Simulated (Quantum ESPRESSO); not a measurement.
## KNaSO$_{4}$ (changed cell): field gradients at the nuclei

```yaml
crystal:
  lattice:
    - [5.68383, 0.00000, 0.00000]
    - [-2.84191, 4.92234, 0.00000]
    - [0.00000, 0.00000, 7.25957]
  atoms:
    - { symbol: K, position: [0.33333, 0.66667, 0.66430] }
    - { symbol: K, position: [0.66667, 0.33333, 0.33570] }
    - { symbol: Na, position: [0.00000, 0.00000, 0.50000] }
    - { symbol: Na, position: [0.00000, 0.00000, 0.00000] }
    - { symbol: S, position: [0.33333, 0.66667, 0.21546] }
    - { symbol: S, position: [0.66667, 0.33333, 0.78454] }
    - { symbol: O, position: [0.80602, 0.61203, 0.70975] }
    - { symbol: O, position: [0.19398, 0.38797, 0.29025] }
    - { symbol: O, position: [0.38797, 0.19398, 0.70975] }
    - { symbol: O, position: [0.61203, 0.80602, 0.29025] }
    - { symbol: O, position: [0.80602, 0.19398, 0.70975] }
    - { symbol: O, position: [0.19398, 0.80602, 0.29025] }
    - { symbol: O, position: [0.66667, 0.33333, 0.98616] }
    - { symbol: O, position: [0.33333, 0.66667, 0.01384] }
```
The cell was made here from a computed Materials Project entry: O7 and its equivalents moved by 0.04 Å along (0.00, -0.95, -0.30), space group kept. The parent is KNaSO4 in P-3m1; whether this form has been observed was not checked. Stability against distortions was not tested.

Principal values are ordered |Vxx| ≤ |Vyy| ≤ |Vzz|, η = (Vxx − Vyy)/Vzz, and C_Q = eQVzz/h is given by its size. Cores are frozen. Against all-electron runs on small test molecules, this scheme's |Vzz| missed by +10 % on K, −3 % on S, −2 to +6 % on O. Na had no test against all-electron runs. The structure is static (0 K, no zero-point motion).

Quadrupole moments taken as inputs (sizes, barn, from the tables of PySCF and pymatgen): ³⁹K 0.0585, ²³Na 0.104, ³³S 0.0678, ¹⁷O 0.0256.

Q: What do the calculations give at each independent site (field gradients by PBE PAW (JTH datasets; density from pw.x of a modified build of Quantum ESPRESSO, gradients reconstructed from it by a script), 30 Ha, k-mesh 5×5×3 through Γ)?

A: 
```csv
site,site symmetry,Vzz (a.u.),η_Q,∣C_Q∣ (MHz)
"K (atoms 1, 2)",3m,-0.055,0.00,0.75 (³⁹K)
Na1 (atom 3),-3m,-0.031,0.00,0.76 (²³Na)
Na2 (atom 4),-3m,-0.032,0.00,0.78 (²³Na)
"S (atoms 5, 6)",3m,-0.150,0.00,2.40 (³³S)
"O1 (atoms 7, 8, 9, 10, 11, 12)",m,1.306,0.04,7.86 (¹⁷O)
"O2 (atoms 13, 14)",3m,1.331,0.00,8.00 (¹⁷O)
```
